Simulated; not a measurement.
## CmCl$_{3}$: constraining the magnetisation

The cell (8 atoms) is CmCl$_{3}$ as a measured crystal structure (space group P6_3/m). Source: COD entry 4031518; it may be a high-temperature, high-pressure or metastable form.

```
Cm Cl
1.0
     7.37430    0.00000    0.00000
    -3.68715    6.38633    0.00000
     0.00000    0.00000    4.18500
Cm Cl
2 6
Cartesian
  0.0000 4.2576 1.0462
  3.6871 2.1288 3.1387
  1.7499 1.9274 1.0462
  -0.7942 2.4792 3.1387
  4.8302 0.5518 1.0462
  1.9372 4.4589 3.1387
  4.4814 3.9072 1.0462
  -1.1430 5.8346 3.1387
```

Atoms are numbered from 1 in the order listed.

Method: development build ahead of 0.2.0, DFT, r2SCAN+U, PAW, plane waves, scalar-relativistic.

```json
{"Hubbard term (Dudarev form)": "U − J = 2.3 eV on Cm f, on Löwdin-orthonormalised all-electron atomic orbitals", "Plane-wave cutoff": "500 eV", "k-point mesh": "3×3×5 (Γ-centred)", "Occupations": "Fermi–Dirac smearing, 0.05 eV", "Valence electrons": "78"}
```

The total moment includes the space between the atomic spheres.

Spin–orbit coupling is left out, so orbital moments of the f shell are missing. The cell's symmetry can hold the f shell in a filling that isn't the lowest. A static U favours moments and orbital order; the result depends on U and need not be the measured state.

For a metal this mesh leaves errors of several meV/atom.

The total moment of the cell is held fixed (separate Fermi levels for the two spins), shared at the start among the Cm atoms with one sign; no search for lower states follows. Energies are free energies per cell above the lowest run, the runs with a free moment included. A row is the solution that its start led to, not a proven minimum at that M. The run at M = 0 starts without moments and gives the spin-unpolarised solution; a state with cancelling moments wasn't tried, and may lie lower. The program warns that the SCF threshold is loose for stress, so pressures can be off by 0.1 GPa or more.

The run at M = 8.00 μB took 3.6 min on 2 threads of Arm Neoverse V1, with other jobs on the host, peak memory 1.3 GiB.

| fixed M (μB/cell) | F − F(lowest) (meV/cell) | moments of Cm1 Cm2 (μB) | absolute moment (μB) | pressure (GPa) |
| --- | --- | --- | --- | --- |
| 0.00 | 14923 | 0.00 0.00 | 0.00 | -0.2 |
| 2.00 | 12176 | 0.96 0.96 | 3.63 | 0.1 |
| 4.00 | 9867 | 2.04 2.04 | 6.25 | 0.9 |
| 6.00 | 6707 | 2.91 2.91 | 7.44 | 0.8 |
| 8.00 | 7767 | 3.92 3.92 | 8.62 | 0.7 |
| 10.00 | 8081 | 4.95 4.95 | 10.52 | 0.4 |
| 12.00 | 4602 | 6.15 6.15 | 13.53 | 2.2 |
| 14.00 | 0 | 6.81 6.81 | 14.27 | 1.4 |
| 16.00 | 5488 | 6.99 6.99 | 16.00 | 2.7 |

The lowest fixed-moment run is the one at M = 14.00 μB (0 meV). With the constraint released: “parallel moments, free total moment [Cm1 7.00, Cm2 7.00 μB]” ends at 14.00 μB, 0 meV; “parallel moments scaled by 0.1, free total moment [Cm1 0.70, Cm2 0.70 μB]” ends at 14.00 μB, 0 meV. No free run was started from opposed moments. At M = 2.00, 4.00 μB the absolute moment far exceeds M, as opposite spins partly cancel within or between atoms, so the M = 0 row needn't join the others. The rows don't fall on one smooth curve: runs end on different branches of solutions, so neighbouring rows can't be interpolated.
